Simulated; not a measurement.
A run. Input:

Input:
```yaml
crystal:
  lattice:
    - [6.4632083067, 1.9155306114, 0.0]
    - [-6.4632083067, 1.9155306114, 0.0]
    - [-6.1195539637, 0.0, 7.7221957418]
  atoms:
    - { symbol: Y, position: [0.7600992383, 0.2399007617, 0.6482636853] }
    - { symbol: Y, position: [0.2399007617, 0.7600992383, 0.3517363147] }
    - { symbol: Y, position: [0.4369331074, 0.5630668926, 0.1461253422] }
    - { symbol: Y, position: [0.5630668926, 0.4369331074, 0.8538746578] }
    - { symbol: S, position: [0.0, 0.0, 0.0] }
    - { symbol: S, position: [0.1737880054, 0.8262119946, 0.7836402126] }
    - { symbol: S, position: [0.8262119946, 0.1737880054, 0.2163597874] }
    - { symbol: N, position: [0.6432657493, 0.3567342507, 0.3612354558] }
    - { symbol: N, position: [0.3567342507, 0.6432657493, 0.6387645442] }
kpoints:
  mp_grid: { grid: [8, 8, 4] }
hamiltonian:
  xc: r2scan
  pseudopotentials: { kind: paw }
scf:
  occupations: { method: gaussian, width: 0.01 }
relax:
  f_tol: 0.01
  max_steps: 60
  cell: { stress_tol: 0.008 }
output: { eigenvalues: true }
```

Output (shortened):

```
basis.fft_grid_basis auto: the FFT boxes are laid along the combinations [[1, 1, 0], [0, 1, 0], [1, 0, 1]] of the cell's own vectors, 3.831, 6.741 and 7.964 Å …
Pseudopotential: Y, paw, valence charge 11
Pseudopotential: S, paw, valence charge 6
Pseudopotential: N, paw, valence charge 5
Functional definition: r2SCAN
Crystal: 9 atoms, lattice volume = 191.209 Å³
Basis set: ecut = 500 eV, 4849 PW (Γ), FFT grids on a1+a2, a2, a1+a3, exchange–correlation on 120×200×240 points (64 copies of the dense FFT grid, shifted against one another)
Bands: 45, of which v1, the nominal top of the filled ones, is band 36 counted from 1 (35 counted from 0)
Symmetry: 4 space group operations
Space group: C2/m (ITA 12), of the structure as read, at distance tolerance 5.8e-5 Å
k-points: 78 of 256
SCF 1 converged in 8 iterations: F = -18946.212840 eV  dr2 = 9.22e-9
relax step   1: F+E_penalty+E_count = -18946.21284034 eV  Δ(F+E_penalty+E_count) = +0.000e0 eV  max|allowed force component| = 1.092e-2 eV/Å  Δτ_max = 0.0000 Å  P = -0.007 GPa  Ω = 191.209 Å³  (8 SCF iters, dr2 threshold 1.00e-7 eV, accepted)
Crystal: 9 atoms, lattice volume = 191.143 Å³
SCF 2 converged in 7 iterations: F = -18946.212750 eV  dr2 = 5.03e-10
relax step   2: F+E_penalty+E_count = -18946.21275022 eV  Δ(F+E_penalty+E_count) = +9.012e-5 eV  max|allowed force component| = 3.749e-2 eV/Å  Δτ_max = 0.0043 Å  P = -0.008 GPa  Ω = 191.143 Å³  energy of the carried Pulay correction = +1.664e-5 eV  (7 SCF …
Crystal: 9 atoms, lattice volume = 191.169 Å³
SCF 3 converged in 9 iterations: F = -18946.212887 eV  dr2 = 9.50e-13
relax step   3: F+E_penalty+E_count = -18946.21288653 eV  Δ(F+E_penalty+E_count) = -4.619e-5 eV  max|allowed force component| = 5.315e-3 eV/Å  Δτ_max = 0.0021 Å  P = -0.004 GPa  Ω = 191.169 Å³  energy of the carried Pulay correction = +1.001e-5 eV  (9 SCF iters, accepted)
Crystal: 9 atoms, lattice volume = 191.161 Å³
the search or the solves at the SCF's close seem to have found levels that the self-consistency loop had missed (the run counts 1) …
SCF 4 converged in 7 iterations: F = -18946.212889 eV  dr2 = 3.70e-11
relax step   4: F+E_penalty+E_count = -18946.21288859 eV  Δ(F+E_penalty+E_count) = -2.057e-6 eV  max|allowed force component| = 5.265e-3 eV/Å  Δτ_max = 0.0015 Å  P = +0.005 GPa  Ω = 191.161 Å³  energy of the carried Pulay correction = +1.199e-5 eV  (7 SCF …
Crystal: 9 atoms, lattice volume = 191.156 Å³
SCF 5 converged in 6 iterations: F = -18946.212897 eV  dr2 = 1.05e-10
relax step   5: F+E_penalty+E_count = -18946.21289689 eV  Δ(F+E_penalty+E_count) = -8.301e-6 eV  max|allowed force component| = 1.584e-3 eV/Å  Δτ_max = 0.0007 Å  P = +0.001 GPa  Ω = 191.156 Å³  energy of the carried Pulay correction = +1.319e-5 eV  (6 SCF …
Crystal: 9 atoms, lattice volume = 191.156 Å³
SCF 6 converged in 5 iterations: F = -18946.212880 eV  dr2 = 1.02e-12
relax step   6: F+E_penalty+E_count = -18946.21288009 eV  Δ(F+E_penalty+E_count) = +1.680e-5 eV  max|allowed force component| = 1.588e-3 eV/Å  Δτ_max = 0.0000 Å  P = +0.001 GPa  Ω = 191.156 Å³  stress off target by 2.77e-3 GPa  SCF on the basis re-selected at …
SCF converged after 5 iterations
Stability not checked: this state was not tested for a lower state beside it, because too few of the mixer's solves of this state at the end of the SCF gave a …
Free energy (F): -18946.212880 eV
Harris-Foulkes:  -18946.212880 eV  (|F-HF|=3.64e-12)
Internal energy: -18946.212880 eV  (E = F + TS)
E sigma→0 (E₀):  -18946.212880 eV
Fermi energy:    8.696659 eV
--- Per-component energies (eV) ---
  E_band       = -489.877279
  E_kinetic    = 1808.556668
  E_local      = -3626.425044  (includes V_loc(G=0)·N_el)
  E_nonlocal   = 372.287050
  E_hartree    = 1244.369483
  E_xc         = -1075.918454
  E_vxc        = -1353.322035  (∫ρ·V_xc dr)
  E_paw        = -13451.975865  (= ΣΔE_a)
  E_vpaw       = -251.582771  (= ΣTr[D̂ρ^β])
  E_aug_tail   = 0.000053  (compensation charges beyond the density's cutoff)
  E_vtau       = 71.869807  (kinetic-family band-sum trace: ∫τ·v_τ [+ j·A + Jᵃ·Aᵃ] dr)
  E_ewald      = -4216.102528
  E_core_change = -1.004243  (= ΣΔE_core)
  E_smearing   =  0.000000  (= −TS)
  E_closure    = 0.000000  (closes the sum)
  Σ components = -18946.212880   (vs F -18946.212880, Δ=0.00e0)
--- Forces (eV/Å), atoms counted from 1 ---
  atom   1  Y     -0.00041593     0.00000000    -0.00029757
  atom   2  Y      0.00041593     0.00000000     0.00029757
  atom   3  Y      0.00158803     0.00000000     0.00024340
  atom   4  Y     -0.00158803     0.00000000    -0.00024340
  atom   5  S      0.00000000     0.00000000     0.00000000
  atom   6  S      0.00137425     0.00000000    -0.00017376
  atom   7  S     -0.00137425     0.00000000     0.00017376
  atom   8  N     -0.00005526     0.00000000     0.00020960
  atom   9  N      0.00005526     0.00000000    -0.00020960
  max |Σ_I F_I| component: 2.17e-19 eV/Å
--- Stress (GPa, compression-positive) ---
        0.001257       0.000000       0.000193
        0.000000       0.002773       0.000000
        0.000193       0.000000      -0.001264
  P = ⅓ Tr σ = 0.0009 GPa (0.009 kbar)
--- Band table (eV; the first three rows and the last of 78) ---
  k-point 0: bands = ["-35.0675", "-35.0619", "-34.4044", "-34.3479", "-14.6228", "-14.5461", "-14.5369", "-14.5200", "-14.4499", "-14.4492", "-14.0889", "-13.9026", "-13.8221", "-13.7196", "-13.6164", "-13.5639", "-5.2996", "-4.3952", "-4.3668", "-4.0962", …
  k-point 1: bands = ["-35.0674", "-35.0620", "-34.4044", "-34.3479", "-14.6286", "-14.5409", "-14.5339", "-14.5113", "-14.4499", "-14.4492", "-14.0945", "-13.9091", "-13.8200", "-13.7193", "-13.6197", "-13.5641", "-5.2216", "-4.4766", "-4.4183", "-4.0376", …
  k-point 2: bands = ["-35.0673", "-35.0621", "-34.4044", "-34.3479", "-14.6335", "-14.5348", "-14.5340", "-14.5013", "-14.4500", "-14.4493", "-14.1002", "-13.9157", "-13.8180", "-13.7190", "-13.6229", "-13.5643", "-5.1204", "-4.5804", "-4.4597", "-3.9897", …
  k-point 77: bands = ["-35.0647", "-35.0646", "-34.4045", "-34.3480", "-14.6149", "-14.5832", "-14.5075", "-14.5038", "-14.4590", "-14.4413", "-14.0875", "-13.9213", "-13.8277", "-13.7188", "-13.6158", "-13.5631", "-4.9963", "-4.4979", "-4.4783", "-4.2198", …
--- Relaxed structure (5 steps of the walk, 4 accepted, 1 SCFs on fresh bases) ---
  F+E_penalty+E_count = -18946.21288009 eV   max|allowed force component| = 1.588e-3 eV/Å   (the final SCF, on the basis selected at the relaxed cell)
  cell:  # Å, volume = 191.1563 Å³
    - [6.462796506331566, 1.9155674728517669, -0.002330009202590201]
    - [-6.462796506331566, 1.9155674728517669, 0.002330009202590201]
    - [-6.1219479376880654, 0.0, 7.722623847979823]
  atoms:
    - { symbol: Y, position: [0.759880722418586, 0.24011927758141394, 0.6481726363364472] }
    - { symbol: Y, position: [0.24011927758141408, 0.7598807224185858, 0.3518273636635529] }
    - { symbol: Y, position: [0.437001175710793, 0.562998824289207, 0.14608182348458332] }
    - { symbol: Y, position: [0.562998824289207, 0.43700117571079306, 0.8539181765154168] }
    - { symbol: S, position: [0.0, 0.0, 0.0] }
    - { symbol: S, position: [0.17349081026639135, 0.8265091897336088, 0.7833931951856095] }
    - { symbol: S, position: [0.8265091897336088, 0.17349081026639118, 0.21660680481439065] }
    - { symbol: N, position: [0.6433853025553643, 0.3566146974446356, 0.3611921592659586] }
    - { symbol: N, position: [0.35661469744463564, 0.6433853025553644, 0.6388078407340413] }
```

Cost: roughly 5 core-minutes on shared cores.

The first step of the workflow began from a Materials Project structure, measured or hypothetical; the Crystallography Open Database copy checked does not list it. Whether it is the stable phase at ambient conditions was not checked. The r²SCAN relaxation kept the symmetry of its start; its stability against distortions is not shown here. No spin polarisation was allowed. Scalar-relativistic: spin–orbit coupling is off unless named, which matters more the heavier the elements.

Potentials: the later of the program's two PAW sets.

The program is a plane-wave DFT code.
